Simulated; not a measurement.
# How far is this HfSi3W from the hull?

Theory: DFT PBE, scalar-relativistic, plane waves, PAW. All cells share a 420 eV cutoff and Γ-centred k meshes spaced about 0.3 Å⁻¹ or finer (0.25 for metals, 2π included). No spin polarisation.

Energies over the elements count from the elements' standard structures at the same level, with no fitted energy shifts.

All energies are static (0 K, no zero-point motion). Spin–orbit coupling, which can matter for Hf and W, is left out.

The competitors are the elements and 11 reference phases of this chemical system (from databases or known types, among them Hf2Si, Hf3Si2, Hf5Si3, HfSi, HfSi2, HfSiW, HfW2, Si2W), relaxed at the same level; other known phases may be missing.

The candidate was reached from: a cell proposed by chemical analogy.

```
Hf Si W
1.0
    -1.60157    1.60157    7.46412
     1.60157   -1.60157    7.46412
     1.60157    1.60157   -7.46412
Hf Si W
1 3 1
Direct
  0.00591 0.00591 0.00000
  0.38118 0.38118 0.00000
  0.61910 0.61910 0.00000
  0.20300 0.20300 0.00000
  0.79080 0.79080 0.00000
```

The lowest competing mixture at this composition:

```
phase       space group             source  share of atoms  ΔE_f (eV/atom)
 HfSi     Pnma (No. 62)  Materials Project          0.4000          -0.813
 Si2W  I4/mmm (No. 139)  Materials Project          0.6000          -0.339
```

Task: What are the hull's energy here, the candidate's formation energy and its margin?

Result: The hull lies at -0.529 eV/atom, the weighted sum of the last column. The candidate has -0.269 eV/atom, which is 0.26 eV/atom above it. The margin is far too high for a likely synthesis.
